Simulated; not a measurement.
Q: Each is relaxed and computed with an electronic-structure code at the r²SCAN level (PAW). Which is the only metal?
(A) InSb, P6_422 (In on 3c, Sb on 3d)
(B) MgInGaO4, R3m (Pearson symbol hR7)
(C) InP, P6_222 (In on 3d, P on 3c)
(D) In2Se3, P-3m1 (Se–In–Se–In–Se layers, one per cell)

A: A, InSb, P6_422 (In on 3c, Sb on 3d). InSb: metal; InP: gap 0.41 eV; In2Se3: gap 0.51 eV (indirect); MgInGaO4: gap 2.76 eV (indirect). Constructed cells (a structure type filled with these elements, in neither database checked): In2Se3, P-3m1 (started in the La2O3 type, relaxed to separate layers); MgInGaO4, R3m (Pearson symbol hR7). Typed or built starts, not in the databases checked: InSb, P6_422 (In on 3c, Sb on 3d); InP, P6_222 (In on 3d, P on 3c). Not the usual ambient phase: InSb, P6_422 (In on 3c, Sb on 3d); InP, P6_222 (In on 3d, P on 3c). All cells were relaxed under the symmetry of their starts (and spin orders); stability against distortions was not tested throughout. Scalar-relativistic: spin–orbit coupling is off unless named, which matters more the heavier the elements.

Potentials: the earlier of the program's two PAW sets. The files were generated under PBE; for other functionals the program regenerates the frozen cores, and for LDA and PBEsol the local potential too.
